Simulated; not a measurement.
Question: SiRu (CsCl type, space group No. 221) is relaxed with plane-wave PAW r²SCAN. What lattice parameters of the conventional cell result?

Answer: a = 2.913 Å.

Question: Is it a metal or does it have a gap at this level?

Answer: No gap at this level.

Space group Pm-3m (CsCl type). The workflow started from a Materials Project entry (that database holds measured and hypothetical structures alike); the Crystallography Open Database copy checked does not list it. Whether it is the stable phase at ambient conditions was not checked. The r²SCAN relaxation kept the symmetry of its start; its stability against distortions is not shown here. No spin polarisation was allowed. Spin–orbit coupling is left out wherever it is not named.

Potentials: the later of the program's two PAW sets.
